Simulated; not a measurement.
Problem. Volume from LDA minus that from PBE+D3(BJ) (% of the latter), each on its own relaxed cell (plane waves, PAW; no spin–orbit coupling, no Hubbard U), over 15 phases of the class «layered and molecular crystals»: what sign and size do you expect?

Solution. Mean -3.4 %, median -2.2 %, mean absolute 3.4 %; eight in ten lie between -7.1 and -1.5 %, and 0 % are above zero.

Some cases that may be named, with their rank among the 15 from the lowest: GeSe, Pnma (Ge on 4c, Se on 4c) -9.1 % (rank 1); In2Se3, P3m1 (Pearson symbol hP5) -5.6 % (rank 3); BeSnN2, R-3m (Be on 3a, Sn on 3b, N on 6c) -2.2 % (rank 8); MoS2, R3m (Mo on 3a, S on 3a, S on 3a) -1.8 % (rank 9); WSe2, P6_3/mmc (W on 2c, Se on 4f) -1.5 % (rank 14); Te2Mo, P6_3/mmc (Te on 4f, Mo on 2c) -0.8 % (rank 15).

The phases are those computed here (of each formula those with measured values and the lowest at some level), not a balanced benchmark, and neither functional is the truth. Pairs that end in unlike spin orders or unlike minima (c/a over 6 % apart, 30 % for weakly bound crystals), magnets with 4f shells, solids of gases and phases set aside for tests are left out.

BeSnN2 is counted in this class but isn't weakly bound: its Be and Sn layers are joined through shared N atoms, so it is bonded in all three directions.

Typed or built starts, not in the databases checked: In2Se3, P3m1 (Pearson symbol hP5); BeSnN2, R-3m (Be on 3a, Sn on 3b, N on 6c). Weakly bound layers, chains or molecules computed without a dispersion correction, so cells and soft constants are ill determined: GeSe, Pnma (Ge on 4c, Se on 4c) with LDA; In2Se3, P3m1 (Pearson symbol hP5) with LDA; MoS2, R3m (Mo on 3a, S on 3a, S on 3a) with LDA; WSe2, P6_3/mmc (W on 2c, Se on 4f) with LDA; Te2Mo, P6_3/mmc (Te on 4f, Mo on 2c) with LDA. Unstable at this level: BeSnN2, R-3m (Be on 3a, Sn on 3b, N on 6c) with LDA. All cells were relaxed under the symmetry of their starts (and spin orders); stability against distortions was not tested throughout. Named crystals with no word on spin ran without spin polarisation. Scalar-relativistic: spin–orbit coupling is off unless named, which matters more the heavier the elements.

Potentials: the earlier of the program's two PAW sets. The files were generated under PBE; for other functionals the program regenerates the frozen cores, and for LDA and PBEsol the local potential too.

The program is a plane-wave DFT code.
